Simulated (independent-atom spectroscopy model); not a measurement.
# Ion backscattering of Mn₂₃C₆

Material: Mn₂₃C₆, density 7.672 g/cm³ (from a DFT-relaxed cell). Simulated ion backscattering from a thin film (Rutherford cross sections with L'Ecuyer screening, mean atomic weights, no energy loss or resonances); ideal resolution, and atoms about as light as the ion give no peak.

Conditions: 2 MeV ⁷Li ions, scattering angle 165°.

| energy (keV) | assignment | relative intensity | kinematic factor | cross section (b/sr) |
| --- | --- | --- | --- | --- |
| 143 | C | 0.69 | 0.0717 | 0.0482 |
| 1207 | Mn | 100.0 | 0.6035 | 1.82 |
